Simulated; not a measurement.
A sheet of C₃H (diamond (111) sheet of 3 bilayers, P-3m1 in the vacuum cell, 8 atoms) under equal strain ε along x and y, atoms relaxed, DFT-r²SCAN+D4 with PAW potentials. Strained cells keep size and symmetry, so buckling is not allowed; words on stability below refer to the unstrained layer.

```json
[
 {"ε (%)": "-4", "tension xx (N/m)": "-39.46", "gap on the k-mesh (eV)": "2.68"},
 {"ε (%)": "-2", "tension xx (N/m)": "-17.95", "gap on the k-mesh (eV)": "3.01"},
 {"ε (%)": "0", "tension xx (N/m)": "0.00", "gap on the k-mesh (eV)": "3.29"},
 {"ε (%)": "2", "tension xx (N/m)": "?", "gap on the k-mesh (eV)": "?"},
 {"ε (%)": "4", "tension xx (N/m)": "26.96", "gap on the k-mesh (eV)": "3.69"}
]
```

Fit the shown tensions and predict the withheld one.

A parabola gives σ = 0.09 + 829.5ε + (-3956)ε² N/m, whose slope estimates C11 + C12. At ε = 0.02 that is 15.10 N/m. The run itself gave 14.83 N/m.

Do the same for the gap, with a straight line.

E_g = 3.23 + (12.44)ε eV gives 3.48 eV. The run gave 3.51 eV.

The layer was typed in or built on a layer type; whether it exists free-standing was not checked. The cell was relaxed with r²SCAN+D4 under the symmetry of its start; its stability against distortions is not shown here.

Potentials: the later of the program's two PAW sets.
